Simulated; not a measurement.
Gd₃In:
```xyz
4
Lattice="4.8879 0.0000 0.0000 0.0000 4.8879 0.0000 0.0000 0.0000 4.8879" Properties=species:S:1:pos:R:3 pbc="T T T"
Gd     2.4440     0.0000     2.4440
Gd     0.0000     2.4440     2.4440
Gd     2.4440     2.4440     0.0000
In     0.0000     0.0000     0.0000
```
The run started spin-polarised and ended with the Gd moments ferromagnetically ordered.

Relaxed with r²SCAN.

Which orbitals make up the states near the Fermi level in r²SCAN (plane waves, PAW)?

Within 0.5 eV of the Fermi level: Gd 5d 72 %, In 5p 16 %, Gd 6s 6 %. Projections are on Löwdin-orthogonalised atomic valence shells; empty p or d shells of many metals are not among them.

Tabulate the density of states.

States/eV per cell of 4 atoms, in 0.25 eV bins, energy from the Fermi level.

```csv
E (eV),total,Gd 4f,Gd 5d,In 5p
-7.85,0.00,0.00,0.00,0.00
-7.60,0.00,0.00,0.00,0.00
-7.35,0.00,0.00,0.00,0.00
-7.10,0.00,0.00,0.00,0.00
-6.85,0.04,0.00,0.00,0.00
-6.60,0.20,0.00,0.01,0.00
-6.35,0.40,0.00,0.03,0.01
-6.10,0.60,0.01,0.05,0.01
-5.85,0.99,0.09,0.11,0.02
-5.60,22.42,20.52,0.42,0.04
-5.35,65.32,62.83,0.69,0.06
-5.10,1.75,0.38,0.44,0.04
-4.85,0.26,0.04,0.07,0.00
-4.60,0.00,0.00,0.00,0.00
-4.35,0.00,0.00,0.00,0.00
-4.10,0.00,0.00,0.00,0.00
-3.85,0.13,0.00,0.02,0.04
-3.60,0.32,0.00,0.07,0.09
-3.35,0.59,0.00,0.17,0.16
-3.10,1.88,0.01,0.84,0.36
-2.85,0.94,0.00,0.40,0.22
-2.60,0.87,0.00,0.31,0.29
-2.35,1.71,0.00,0.72,0.53
-2.10,2.78,0.01,1.16,0.85
-1.85,2.24,0.01,1.17,0.60
-1.60,1.42,0.01,0.70,0.44
-1.35,5.14,0.02,3.44,1.12
-1.10,5.11,0.04,3.36,1.23
-0.85,3.77,0.07,2.61,0.86
-0.60,6.25,0.12,4.09,1.63
-0.35,4.78,0.11,3.31,0.98
-0.10,2.32,0.08,1.73,0.20
0.15,2.30,0.05,1.75,0.20
0.40,1.66,0.03,1.27,0.18
0.65,3.97,0.09,3.29,0.29
0.90,5.27,0.37,4.15,0.37
1.15,6.22,1.66,3.93,0.21
1.40,10.42,7.26,2.70,0.12
1.65,35.92,33.83,1.55,0.06
1.90,34.02,32.09,1.51,0.09
2.15,8.04,4.13,3.40,0.09
2.40,4.66,1.22,2.75,0.24
2.65,5.79,0.91,4.02,0.30
2.90,6.62,0.50,5.43,0.16
3.15,4.36,0.15,3.70,0.07
```

Space group Pm-3m (Cu3Au type). The workflow started from a Materials Project entry (that database holds measured and hypothetical structures alike); the Crystallography Open Database copy checked does not list it. With Gd and In taken as one species the cell has the higher symmetry Fm-3m, so it may be an ordered model of a mixed-site phase. Its standing as an ambient phase is unchecked. The r²SCAN relaxation kept the symmetry of its start; its stability against distortions is not shown here. Magnetic state: ferromagnetic, chosen from 4 collinear starts compared on coarse meshes (ties went to the first, and starts can fall back to one state), not a proven ground state. Caveat: open 4f shells can settle in a state that is not the lowest. Other orbital occupations within this spin state were not tried. No Hubbard U is applied. Scalar-relativistic: spin–orbit coupling is off unless named, which matters more the heavier the elements.

Potentials: the later of the program's two PAW sets.
